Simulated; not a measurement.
Ge (P6_3/mmc), relaxed and computed with several functionals (plane waves, PAW).

```tsv
functional	a (Å)	c (Å)	V (Å³/atom)	gap (eV)	B₀ by P(V) fit (GPa)	K_Hill (GPa)	G_Hill (GPa)	highest Γ mode, no LO–TO term (cm⁻¹)	Θ_D (K)
r²SCAN	(withheld)	(withheld)	(withheld)	(withheld)	(withheld)	(withheld)	(withheld)	(withheld)	(withheld)
LDA	3.959	6.532	22.16	none	72.1	72.2	49.5	291	354
PBEsol	3.998	6.594	22.82	none	67.6	67.5	46.9	285	346
```

**Question.** Complete the blanks.

**Answer.** 
- r²SCAN, a (Å): 3.995
- r²SCAN, c (Å): 6.597
- r²SCAN, V (Å³/atom): 22.79
- r²SCAN, gap (eV): 0.10
- r²SCAN, B₀ by P(V) fit (GPa): 70.7
- r²SCAN, K_Hill (GPa): 72.0
- r²SCAN, G_Hill (GPa): 55.8
- r²SCAN, highest Γ mode, no LO–TO term (cm⁻¹): 297
- r²SCAN, Θ_D (K): 376

Not the usual ambient phase: Ge, P6_3/mmc (Ge on 4f). All cells were relaxed under the symmetry of their starts (and spin orders); stability against distortions was not tested throughout. Spin–orbit coupling is left out wherever it is not named.

Potentials: the earlier of the program's two PAW sets. The files were generated under PBE; for other functionals the program regenerates the frozen cores, and for LDA and PBEsol the local potential too.

The program is a plane-wave DFT code.
